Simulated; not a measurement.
**Co$_{2}$Pd: which magnetic state is lowest?**

Computed with DFT r2SCAN, scalar-relativistic, plane waves, PAW.

```
Co Pd
1.0
     2.63793    0.00000    0.00000
    -1.31897    2.28451    0.00000
     0.00000    0.00000    6.31934
Co Pd
2 1
Cartesian
  0.0000 1.5230 4.1090
  1.3190 0.7615 2.2104
  0.0000 0.0000 0.0000
```

The plane-wave cutoff is 500 eV and the Γ-centred k-mesh is 18×18×8. The occupation rule is Gaussian smearing, 0.1 eV. The list of starting moments (μB, in atom order) is 3 3 0 and the check for lower electronic states after the SCF is off.

All runs keep this geometry, which isn't relaxed for the lowest state (largest force there 0.001 eV/Å, pressure -5.6 GPa; forces reach 0.44 eV/Å in another state) and needn't be a stable compound; relaxing each order would shift the differences by some 50 meV/atom, going by the pressures and a bulk modulus of about 150 GPa. r2SCAN tends to overstate moments in metals, so a weak moment here may be absent in the real material. Site moments are spin moments in atom-centred spheres that scale with the neighbour distance. The states are those that the runs reached from these starts; a lower one can exist. No antiferromagnetic start is among these.

Problem. Order the starts by the energy of the state that they reach, lowest first.
A. no spin
B. ferromagnetic

Solution. B (0.00 meV/atom), A (484 meV/atom).

```tsv
start	ends	energy above lowest (meV/atom)	site moments (μB)	gap on mesh (eV)	P (GPa)
no spin	non-magnetic	484	none over 0.05	metal	-14.9
ferromagnetic	ferromagnetic	0.00	Co +2.06 (×2), Pd +0.26	metal	-5.6
```

Cost: 2 runs of about 3.5 core-minutes in all, on Arm Neoverse V2 (shared hosts).